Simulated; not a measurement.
**YAu, a database entry at a rescaled volume**

```xyz
2
Lattice="3.6019 0.0000 0.0000 0.0000 3.6019 0.0000 0.0000 0.0000 3.6019" Properties=species:S:1:pos:R:3 pbc="T T T"
Au    0.0000    0.0000    0.0000
Y     1.8009    1.8009    1.8009
```

Method: PBE, no spin polarisation; PAW, plane waves to 420 eV, 9×9×9 Γ-centred mesh, fermi-dirac occupations (width 0.1 eV), atoms fixed.

Q: Metal or insulator?

A: It is a metal, with about 1.1 states/eV a cell as the mean within 0.25 eV of the Fermi level, mostly Y d (64 %).

Q: Is it stable against the elements?

A: -0.88 eV an atom against the elements' usual phases (free molecules for gases, crystals otherwise, with no correction for O₂ or N₂), so it is bound against them; other compounds may still compete. Relaxing would lower it.

Q: Is the cell too large or too small?

A: The pressure is 0.3 GPa (compression positive), so with the atoms held at these fractions the cell is close to zero pressure.

Q: Are the atoms at rest?

A: The forces vanish by the symmetry of the sites.

Q: What do density and ELF say about some of the short contacts?

A: Au–Y at 3.12 Å: least valence density 0.18 e/Å³ and ELF 0.19 there. Au–Au at 3.60 Å: least valence density 0.14 e/Å³ and ELF 0.26 there. Y–Y at 3.60 Å: least valence density 0.07 e/Å³ and ELF 0.09 there. Both are smooth PAW fields, read partly inside the augmentation spheres.

Origin: a database entry at a rescaled volume.

Cost: the run behind this (2 atoms in its input) needed 12 s of wall time on one thread (processor not recorded). The program was a development build.
